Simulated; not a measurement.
An input (plane waves, PAW) for RaHgO2 (space group R-3m, from a cell of BaHgO2) that has something wrong with it:

```yaml
crystal:
  lattice:
    - [2.117239264502, 1.222388659437, 6.466681555007]
    - [-2.117239264502, 1.222388659437, 6.466681555007]
    - [0.0, -2.44477731846, 6.466681555086]
  atoms:
    - { symbol: Ra, position: [0.5, 0.5, 0.5] }
    - { symbol: Hg, position: [0.0, 0.0, 0.0] }
    - { symbol: O, position: [0.8991127911, 0.8991127911, 0.8991127911] }
    - { symbol: O, position: [0.1008872089, 0.1008872089, 0.1008872089] }
basis:
  ecutwfc: 600
  ecutrho_ratio: 5
kpoints:
  mp_grid: { grid: [6, 6, 6] }
hamiltonian:
  xc: pbesol
  hubbard: { sites: [{ species: O, l: f, u_eff: 4.0 }] }
scf:
  occupations: { method: gaussian, width: 0.05 }
  max_iter: 50
output:
  forces: true
  stress: true
```

Launched as:
```sh
dft run input.yaml --threads 4 --pin off --max-ram 4096MiB --backend cpu --events-out ev --progress --plain --runs-dir out
```

Task: What is wrong with it?

Result: A U on a shell that isn't there. Against the sound input: hamiltonian.hubbard: {"sites": [{"species": "O", "l": "f", "u_eff": 4.0}]} (the cap on iterations is only a precaution).

What the program printed:

```
Error: inconsistent input (hamiltonian.hubbard.sites[].l, hamiltonian.hubbard.sites[].shell): the file of O doesn't list 4f, and it can't be added: PBE doesn't bind the shell 4f of the free atom, whose level lies at +1.15 eV. Type an atom or ion with it (hamiltonian.pseudopotentials.projection_atoms), take another file or name another shell
```

The input was refused before any iteration. Run time: 0.25 s on 4 threads of Arm Neoverse N1 (shared host), peak memory 0.095 GiB. The run before the change (PBEsol, 600 eV, 6×6×6 mesh) gave:

```tsv
run	P (GPa)	gap on the mesh (eV)	cell moment (μB)	largest force component (eV/Å)
sound	0.0	2.16	–	0.009
```

The start was a prototype's sites filled with these elements, not a measured cell.

Of that run: Kohn–Sham gaps of semilocal functionals lie under measured ones, often by a third or more.
